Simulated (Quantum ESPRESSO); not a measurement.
# ScF3 (changed cell): field gradients at the nuclei

```yaml
crystal:
  lattice:
    - [2.90146, 1.67516, 2.30899]
    - [-2.90146, 1.67516, 2.30899]
    - [0.00000, -3.35031, 2.30899]
  atoms:
    - { symbol: Sc, position: [0.00000, 0.00000, 0.00000] }
    - { symbol: F, position: [0.50000, 0.00000, 0.00000] }
    - { symbol: F, position: [0.00000, 0.50000, 0.00000] }
    - { symbol: F, position: [0.00000, 0.00000, 0.50000] }
```
The cell was made here from a computed Materials Project entry: strained by -2 % along the unique axis and by +1 % across it, atoms relaxed (PBE without dispersion, pw.x of a modified build of Quantum ESPRESSO, symmetry kept). The parent is ScF3 in R32; whether this form has been observed was not checked. Stability against distortions was not tested. The run has no spin polarisation.

Principal values are ordered |Vxx| ≤ |Vyy| ≤ |Vzz|, η = (Vxx − Vyy)/Vzz, and C_Q = eQVzz/h is given by its size. Cores are frozen. Against all-electron runs on small test molecules, this scheme's |Vzz| missed by −11 % on Sc, −6 to +4 % (−29 % in KF) on F.

Quadrupole moments taken as inputs (sizes, barn, from the tables of PySCF and pymatgen): ⁴⁵Sc 0.22.

### Question
What do the calculations give at each independent site (field gradients by PBE PAW (JTH datasets; density from pw.x of Quantum ESPRESSO, gradients reconstructed from it by a script), 22.5 Ha, k-mesh 6×6×6 through Γ)?

### Answer
```tsv
site	site symmetry	Vzz (a.u.)	η_Q	∣C_Q∣ (MHz)
Sc (atom 1)	-3m	0.056	0.00	2.89 (⁴⁵Sc)
F (atoms 2, 3, 4)	2/m	0.667	0.02	–
```
